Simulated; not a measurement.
**A Ge vacancy next to Bi started on a Ge site in diamond Ge, 63 atoms, charge −1**

These are results of an electronic-structure code, DFT, PBEsol, PAW, plane waves, not measurements.

Command:

```sh
dft run in.yaml --threads 4 --pin off --max-ram 42750MiB --runs-dir r --events-out ev --progress --plain --backend cuda --devices 0, --max-vram 37GiB
```

The input less its lattice and atoms:

```yaml
crystal:
  symmetry: { detect: false }
kpoints:
  mp_grid: { grid: [1, 1, 1], shift: [0.25, 0.25, 0.25] }
hamiltonian:
  xc: pbesol
total_charge: -1
scf:
  occupations: { method: fermi_dirac, width: 0.01 }
relax:
  f_tol: 0.03
  max_steps: 80
  escape_saddle: false
  adjacent_minimum: "off"
output:
  forces: true
  eigenvalues: true
  populations: true
  charged_corrections: { epsilon: 16 }
```

Start:

```
Ge Bi
1.0
    11.35118    0.00000    0.00000
     0.00000   11.35118    0.00000
     0.00000    0.00000   11.35118
Ge Bi
62 1
Direct
  0.99908 0.00030 0.99945
  0.99727 0.99977 0.49896
  0.99959 0.49743 0.00028
  0.00023 0.49763 0.50044
  0.49967 0.00145 0.00123
  0.50049 0.99812 0.49830
  0.49864 0.49946 0.00052
  0.12879 0.12368 0.12396
  0.12365 0.12447 0.62676
  0.12453 0.62532 0.12496
  0.12573 0.62499 0.62665
  0.62609 0.12794 0.12465
  0.62606 0.12355 0.62775
  0.62536 0.62274 0.12546
  0.25042 0.24978 0.99833
  0.24968 0.24893 0.50095
  0.24890 0.74797 0.99891
  0.24692 0.74782 0.50055
  0.75097 0.24994 0.00017
  0.74898 0.25221 0.50087
  0.75260 0.75002 0.99946
  0.74960 0.75151 0.49923
  0.37095 0.37270 0.12469
  0.37421 0.37517 0.62498
  0.37335 0.87649 0.12755
  0.37329 0.87465 0.62600
  0.87581 0.37313 0.13070
  0.87358 0.37634 0.62545
  0.87053 0.87428 0.12489
  0.87706 0.87323 0.62057
  0.25053 0.99985 0.25062
  0.25008 0.00063 0.75255
  0.25063 0.50098 0.25034
  0.24904 0.50128 0.75038
  0.75173 0.99816 0.24921
  0.74986 0.00312 0.74806
  0.75137 0.50249 0.25015
  0.74956 0.49959 0.74926
  0.37540 0.12073 0.37408
  0.37480 0.12231 0.87363
  0.37515 0.62939 0.37573
  0.37530 0.62352 0.87316
  0.87398 0.12380 0.37567
  0.87633 0.12935 0.87647
  0.87446 0.62386 0.37488
  0.87802 0.62527 0.87718
  0.00045 0.24954 0.25262
  0.00099 0.24997 0.74874
  0.00067 0.74937 0.24727
  0.00402 0.75303 0.75083
  0.49707 0.25009 0.25086
  0.50111 0.24986 0.75225
  0.49944 0.75282 0.24998
  0.50149 0.75047 0.74973
  0.12797 0.37348 0.37417
  0.12724 0.37336 0.87132
  0.12488 0.87468 0.37485
  0.12687 0.88112 0.87558
  0.62899 0.37486 0.37658
  0.62671 0.37340 0.87377
  0.62457 0.87242 0.37264
  0.62386 0.87625 0.87355
  0.62317 0.62654 0.62526
```

Steps:

```json
{"step": "start", "energy less the first (eV)": "0.000", "largest force component (eV/Å)": "2.623"}
{"step": "1", "energy less the first (eV)": "-1.385", "largest force component (eV/Å)": "1.421"}
{"step": "2", "energy less the first (eV)": "-2.004", "largest force component (eV/Å)": "0.847"}
{"step": "3", "energy less the first (eV)": "-2.421", "largest force component (eV/Å)": "0.487"}
{"step": "4", "energy less the first (eV)": "-2.606", "largest force component (eV/Å)": "0.396"}
{"step": "5", "energy less the first (eV)": "-2.683", "largest force component (eV/Å)": "0.144"}
{"step": "6", "energy less the first (eV)": "-2.703", "largest force component (eV/Å)": "0.043"}
{"step": "7", "energy less the first (eV)": "-2.705", "largest force component (eV/Å)": "0.012"}
```

A structure on the way, about -2.61 eV from the start:

```
Ge Bi
1.0
    11.35118    0.00000    0.00000
     0.00000   11.35118    0.00000
     0.00000    0.00000   11.35118
Ge Bi
62 1
Direct
  0.00092 0.00044 0.00093
  0.99977 0.99999 0.50221
  0.99978 0.50207 0.00025
  0.99961 0.49979 0.50019
  0.50182 0.99952 0.99986
  0.49995 0.99938 0.50010
  0.50021 0.49973 0.99954
  0.12605 0.12648 0.12631
  0.12669 0.12656 0.62474
  0.12671 0.62467 0.12675
  0.12557 0.62517 0.62491
  0.62493 0.12639 0.12648
  0.62515 0.12462 0.62591
  0.62500 0.62593 0.12487
  0.25220 0.25231 0.00249
  0.25489 0.25507 0.50557
  0.24971 0.75086 0.00137
  0.25124 0.74815 0.49760
  0.75105 0.24946 0.00140
  0.74839 0.25090 0.49937
  0.74960 0.74953 0.99823
  0.74798 0.74832 0.49753
  0.37676 0.37722 0.12911
  0.38830 0.38662 0.61802
  0.37489 0.87681 0.12551
  0.37292 0.87497 0.62542
  0.87614 0.37499 0.12594
  0.87568 0.37306 0.62627
  0.87461 0.87463 0.12422
  0.87332 0.87281 0.62340
  0.25214 0.00288 0.25228
  0.24960 0.00132 0.75103
  0.25532 0.50587 0.25521
  0.25146 0.49817 0.74801
  0.75101 0.00149 0.24973
  0.74973 0.99811 0.74968
  0.74812 0.49954 0.25140
  0.74818 0.49761 0.74837
  0.37686 0.12911 0.37731
  0.37499 0.12515 0.87698
  0.38866 0.61782 0.38739
  0.37333 0.62529 0.87532
  0.87657 0.12571 0.37510
  0.87495 0.12378 0.87497
  0.87580 0.62597 0.37356
  0.87342 0.62336 0.87308
  0.00243 0.25282 0.25269
  0.00149 0.24933 0.75133
  0.00147 0.75118 0.24960
  0.99913 0.74929 0.74945
  0.50476 0.25450 0.25452
  0.49793 0.25055 0.74895
  0.49778 0.74892 0.25085
  0.49754 0.74714 0.74723
  0.12957 0.37741 0.37711
  0.12574 0.37511 0.87655
  0.12560 0.87684 0.37509
  0.12458 0.87453 0.87474
  0.61892 0.38584 0.38643
  0.62587 0.37274 0.87540
  0.62568 0.87552 0.37292
  0.62309 0.87253 0.87264
  0.58618 0.58471 0.58465
```

End:

```xyz
63
Lattice="11.3512 0.0000 0.0000 0.0000 11.3512 0.0000 0.0000 0.0000 11.3512" Properties=species:S:1:pos:R:3 pbc="T T T"
Ge    0.0118    0.0087    0.0105
Ge   11.3488   11.3505    5.7007
Ge   11.3492    5.7010   11.3508
Ge    0.0069    5.6843    5.6873
Ge    5.6964    0.0004    0.0002
Ge    5.6884    0.0061    5.6823
Ge    5.6895    5.6804    0.0069
Ge    1.4325    1.4323    1.4331
Ge    1.4467    1.4393    7.0926
Ge    1.4465    7.0899    1.4416
Ge    1.4385    7.1070    7.1065
Ge    7.0962    1.4421    1.4447
Ge    7.1076    1.4323    7.1104
Ge    7.1063    7.1097    1.4344
Ge    2.8641    2.8654    0.0307
Ge    2.8975    2.8958    5.7309
Ge    2.8428    8.5302    0.0150
Ge    2.8562    8.5219    5.6669
Ge    8.5305    2.8376    0.0179
Ge    8.5245    2.8578    5.6779
Ge    8.5110    8.5097   11.3309
Ge    8.4298    8.4312    5.7179
Ge    4.2828    4.2839    1.4629
Ge    4.3720    4.3646    7.0712
Ge    4.2637    9.9534    1.4261
Ge    4.2696    9.9324    7.1123
Ge    9.9523    4.2623    1.4278
Ge    9.9394    4.2673    7.1243
Ge    9.9303    9.9278    1.4124
Ge    9.8989    9.8962    7.0675
Ge    2.8634    0.0303    2.8655
Ge    2.8431    0.0132    8.5312
Ge    2.8984    5.7302    2.8979
Ge    2.8569    5.6691    8.5220
Ge    8.5305    0.0155    2.8399
Ge    8.5113   11.3295    8.5117
Ge    8.5234    5.6771    2.8586
Ge    8.4290    5.7176    8.4307
Ge    4.2825    1.4615    4.2847
Ge    4.2635    1.4257    9.9533
Ge    4.3730    7.0684    4.3682
Ge    4.2707    7.1107    9.9345
Ge    9.9520    1.4266    4.2635
Ge    9.9309    1.4103    9.9304
Ge    9.9388    7.1197    4.2698
Ge    9.8980    7.0656    9.8967
Ge    0.0296    2.8669    2.8676
Ge    0.0180    2.8356    8.5302
Ge    0.0176    8.5291    2.8378
Ge   11.3330    8.5080    8.5095
Ge    5.7249    2.8936    2.8949
Ge    5.6709    2.8558    8.5256
Ge    5.6678    8.5243    2.8560
Ge    5.7143    8.4334    8.4338
Ge    1.4647    4.2838    4.2849
Ge    1.4255    4.2615    9.9531
Ge    1.4247    9.9529    4.2629
Ge    1.4152    9.9257    9.9276
Ge    7.0763    4.3609    4.3635
Ge    7.1262    4.2637    9.9360
Ge    7.1233    9.9333    4.2651
Ge    7.0659    9.8993    9.9008
Bi    6.4051    6.4014    6.4033
```

The calculation finished and met its thresholds.

Time: 19 s of wall time on one NVIDIA H100 with 4 processor threads, on a host shared with other runs; peak host memory 1.6 GiB.

**Question.** How much energy did the relaxation gain, and which atom moved most?

**Answer.** 2.70 eV in 7 steps, from a start with small random displacements; atom 63 (Bi) moved 1.20 Å, the median atom 0.05 Å (drift of the whole cell removed).
